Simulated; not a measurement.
## Ni: how the result moves with the method

The cell: Ni in a typed cell, space group Fm-3m, 1 atom, 10.88 Å³ an atom.

Lattice in Å, fractional positions:
```yaml
crystal:
  lattice:
    - [0.00000, 1.75890, 1.75890]
    - [1.75890, 0.00000, 1.75890]
    - [1.75890, 1.75890, 0.00000]
  atoms:
    - { symbol: Ni, position: [0.00000, 0.00000, 0.00000] }
```

DFT with all electrons, full-potential LAPW; PBE, scalar-relativistic, point nuclei, basis target 0.25 meV an atom. Sampling: 20×20×20 Γ-centred k-points, Fermi–Dirac smearing of 0.0612 eV. Collinear spin, started from 0.8 μB on the atoms as listed. The magnetic state is the lowest met from this start; another order may lie lower. Atoms are numbered as listed.

All forces vanish by symmetry or stay under 0.004 eV/Å.

Stress tensor (GPa, compression positive), pressure 0.19 GPa:
```
0.19 0.00 0.00
0.00 0.19 0.00
0.00 0.00 0.19
```

Absolute spin moment 0.73 μB a cell, net 0.64; in the spheres Ni1 0.66.

**Question.** The same cell and mesh with Dirac core shells (Ni 2p): how does the result move from the first run?

**Answer.** The pressure goes from 0.19 to 0.20 GPa (+0.005). Absolute spin moment 0.73 μB a cell, net 0.64; in the spheres Ni1 0.66.

Timing: of two timed runs behind this (PBE single point), the shorter needed 46 s of wall time and the longer 52 s, on one thread (processor not recorded). Launch command: `dft run in.yaml --backend cpu --pin off --plain --threads 1 --events-out e.ndjson --runs-dir o`. The hosts were shared, and the program was a development build.
